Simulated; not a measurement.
Zn3GaNO3:
Space group P3m1 (No. 156); a = 3.2534 Å, b = 3.2534 Å, c = 10.3691 Å, α = 90.00°, β = 90.00°, γ = 120.00°

```
atom  site  symmetry       x       y       z
----  ----  --------  ------  ------  ------
Ga      1b       3m.  0.3333  0.6667  0.0127
N       1b       3m.  0.3333  0.6667  0.1887
Zn      1c       3m.  0.6667  0.3333  0.2459
O       1c       3m.  0.6667  0.3333  0.4445
Zn      1b       3m.  0.3333  0.6667  0.4918
O       1b       3m.  0.3333  0.6667  0.6911
Zn      1c       3m.  0.6667  0.3333  0.7366
O       1c       3m.  0.6667  0.3333  0.9384
```

Relaxed with PBEsol.

Task: Which orbitals make up the states near the Fermi level in DFT-PBEsol with PAW potentials?

Result: Within 0.5 eV of the Fermi level: N 2p 62 %, Zn 3d 9 %, O 2p 8 %, Ga 4p 6 %, Ga 4s 6 %. Projections are on Löwdin-orthogonalised atomic valence shells; empty p or d shells of many metals are not among them.

Task: Tabulate the density of states.

Result: States/eV per cell of 8 atoms, in 0.25 eV bins, energy from the Fermi level.

| E (eV) | total | Zn 3d | O 2p | N 2p |
|---|---|---|---|---|
| -7.85 | 6.55 | 3.45 | 2.39 | 0.06 |
| -7.60 | 5.49 | 3.20 | 1.84 | 0.05 |
| -7.35 | 15.63 | 9.42 | 4.97 | 0.19 |
| -7.10 | 9.60 | 5.91 | 2.94 | 0.15 |
| -6.85 | 10.60 | 7.14 | 2.81 | 0.16 |
| -6.60 | 15.13 | 11.44 | 2.77 | 0.32 |
| -6.35 | 10.17 | 7.99 | 0.78 | 1.00 |
| -6.10 | 14.28 | 11.39 | 1.41 | 0.91 |
| -5.85 | 20.23 | 17.62 | 1.46 | 0.54 |
| -5.60 | 9.62 | 6.98 | 1.94 | 0.15 |
| -5.35 | 15.63 | 12.55 | 2.18 | 0.18 |
| -5.10 | 4.16 | 1.82 | 1.71 | 0.19 |
| -4.85 | 6.37 | 2.70 | 2.65 | 0.33 |
| -4.60 | 5.09 | 2.11 | 1.97 | 0.38 |
| -4.35 | 4.14 | 1.46 | 1.66 | 0.52 |
| -4.10 | 4.55 | 1.39 | 2.10 | 0.54 |
| -3.85 | 4.03 | 1.19 | 2.10 | 0.31 |
| -3.60 | 4.39 | 1.12 | 2.47 | 0.41 |
| -3.35 | 5.10 | 1.18 | 2.88 | 0.63 |
| -3.10 | 3.81 | 0.88 | 2.37 | 0.30 |
| -2.85 | 6.50 | 1.30 | 3.46 | 1.21 |
| -2.60 | 5.38 | 1.06 | 2.86 | 1.04 |
| -2.35 | 6.68 | 1.28 | 3.42 | 1.45 |
| -2.10 | 4.23 | 0.77 | 2.03 | 1.06 |
| -1.85 | 2.42 | 0.43 | 1.05 | 0.74 |
| -1.60 | 1.45 | 0.22 | 0.32 | 0.77 |
| -1.35 | 1.56 | 0.19 | 0.10 | 1.12 |
| -1.10 | 1.36 | 0.16 | 0.08 | 0.95 |
| -0.85 | 1.08 | 0.12 | 0.07 | 0.72 |
| -0.60 | 0.80 | 0.09 | 0.05 | 0.56 |
| -0.35 | 0.59 | 0.07 | 0.02 | 0.46 |
| -0.10 | 0.82 | 0.09 | 0.04 | 0.57 |
| 0.15 | 0.73 | 0.06 | 0.07 | 0.40 |
| 0.40 | 0.31 | 0.01 | 0.06 | 0.06 |
| 0.65 | 0.37 | 0.00 | 0.07 | 0.06 |
| 0.90 | 0.48 | 0.00 | 0.09 | 0.06 |
| 1.15 | 0.62 | 0.00 | 0.12 | 0.07 |
| 1.40 | 0.75 | 0.00 | 0.14 | 0.08 |
| 1.65 | 0.91 | 0.00 | 0.17 | 0.09 |
| 1.90 | 1.48 | 0.01 | 0.21 | 0.12 |
| 2.15 | 1.31 | 0.00 | 0.20 | 0.10 |
| 2.40 | 1.15 | 0.00 | 0.19 | 0.08 |
| 2.65 | 1.21 | 0.00 | 0.20 | 0.07 |
| 2.90 | 1.24 | 0.00 | 0.21 | 0.06 |
| 3.15 | 1.38 | 0.00 | 0.23 | 0.06 |
| 3.40 | 2.32 | 0.01 | 0.39 | 0.11 |
| 3.65 | 2.61 | 0.01 | 0.47 | 0.14 |
| 3.90 | 2.54 | 0.01 | 0.41 | 0.10 |
| 4.15 | 2.50 | 0.01 | 0.32 | 0.07 |
| 4.40 | 1.13 | 0.00 | 0.13 | 0.04 |
| 4.65 | 2.37 | 0.01 | 0.27 | 0.12 |

The start of the workflow was typed in or built on a structure type; neither database checked (COD, Materials Project) lists it. Its standing as an ambient phase is unchecked. The cell was relaxed with PBEsol under the symmetry of its start; of distortions, only those at the zone centre were tested. Scalar-relativistic: spin–orbit coupling is off unless named, which matters more the heavier the elements.

Potentials: the earlier of the program's two PAW sets. The files were generated under PBE; for other functionals the program regenerates the frozen cores, and for LDA and PBEsol the local potential too.
